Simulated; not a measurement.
According to PBEsol (plane waves, PAW), Cu3Sb in the hexagonal phase (P6/mmm; Sb on 1a, Cu on 1b, Cu on 2c) relaxes to a = 4.447 Å, c = 4.856 Å. Cu on 1b has 2 nearest neighbours from 2.43 Å (linear). Against the elements it lies at 0.52 eV/atom, with no fitted shifts.

Electronic character: metallic (no gap).

An equation-of-state fit gives a bulk modulus of 69.2 GPa. The relaxed-ion elastic constants in GPa are C11 = 147, C12 = 65.9, C13 = 7.1, C33 = 168, C44 = -7.9. The highest mode at Γ lies at 292 cm^-1.

The start of the workflow was typed in or built on a structure type; neither database checked (COD, Materials Project) lists it. Whether it is the stable phase at ambient conditions was not checked. The PBEsol relaxation kept the symmetry of its start. At this level the phase is dynamically unstable (imaginary phonons). The run is not spin-polarised. Its formation energy is positive at this level, so the cell may be metastable or incomplete. As this level gives no gap, shear constants depend on the k-mesh and smearing (Fermi–Dirac, 0.1 eV here). As this level gives no gap, phonon frequencies hold no LO–TO term and depend on the k-mesh and smearing (Fermi–Dirac, 0.1 eV here). The references are the lowest solids computed at this level, not always the standard phases. Scalar-relativistic: spin–orbit coupling is off unless named, which matters more the heavier the elements.

Potentials: the earlier of the program's two PAW sets. The files were generated under PBE; for other functionals the program regenerates the frozen cores, and for LDA and PBEsol the local potential too.
